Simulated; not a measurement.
HfS₃ as a host for Na

Level of theory: DFT PBE+D3(BJ), scalar-relativistic, plane waves, PAW.

Settings: cutoff 420 eV, Γ-centred mesh 6×6×4 on the computed 8-atom cell, Gaussian smearing of 0.02 eV; no spin polarisation for the host; each changed cell takes a mesh and smearing chosen by its own gap and starts from the host's moments or customary ones, or runs without spin. Cells and atoms are relaxed to the nearest stationary point that keeps the symmetry of their start (forces under 0.02 to 0.04 eV/Å, stress under 0.1 to 0.2 GPa); energies are at zero smearing, without zero-point or thermal terms.

Relaxed host (gap on the mesh 1.03 eV):

```xyz
8
Lattice="5.0531 0.0000 0.0265 0.0000 3.5813 0.0000 -1.1400 0.0000 8.8240" Properties=species:S:1:pos:R:3 pbc="T T T"
Hf    0.6863    2.6860    5.7999
Hf    3.2269    0.8953    3.0505
S     4.2675    2.6860    1.4903
S    -0.3543    0.8953    7.3602
S     0.6941    0.8953    3.9375
S     3.2191    2.6860    4.9130
S     1.7417    0.8953    7.3378
S     2.1715    2.6860    1.5127
```

Cases: (1) 2 Na in a 1×1×1 repeat of the cell, at (0.167 0.250 0.100), (0.833 0.750 0.900) in fractions of that repeat, 2.35 Å from the nearest atom of the relaxed host.

Problem. Give the energy per Na taken from Na metal (negative: uptake is favourable), the mean voltage, the swelling and the final surroundings.

Solution.
```
case formula energy per Na (eV) mean voltage (V)  ΔV (%) principal strains (%) nearest host atoms of the first Na gap (eV)
   1   NaHfS3               -1.47              1.47   +14.9        +14.0 +0.4 +0.3                   6 (S) from 2.73 Å         0
```

Each ion keeps what symmetry its start has, so a lower place off a symmetric site can be missed, above all for H.

Voltages count 1 electron per Na and hold for the ions inside the host, not for its break-up into other phases.

Relaxed structure of case 1:

Space group Pmmn:1 (No. 59). a = 3.597 Å, b = 5.304 Å, c = 9.620 Å, α = 90.00°, β = 90.00°, γ = 90.00°
```
atom site symmetry x y z
  Hf    2b mm2  0.0000  0.5000  0.6472
   S    4e m..  0.0000  0.7534  0.2080
   S    2a mm2  0.5000  0.5000  0.4570
  Na    2a mm2  0.5000  0.5000  0.0468
```

Spin-orbit coupling is left out.

Cost: 2 runs of about 9.2 core-minutes in all, on Arm Neoverse V1 (shared hosts).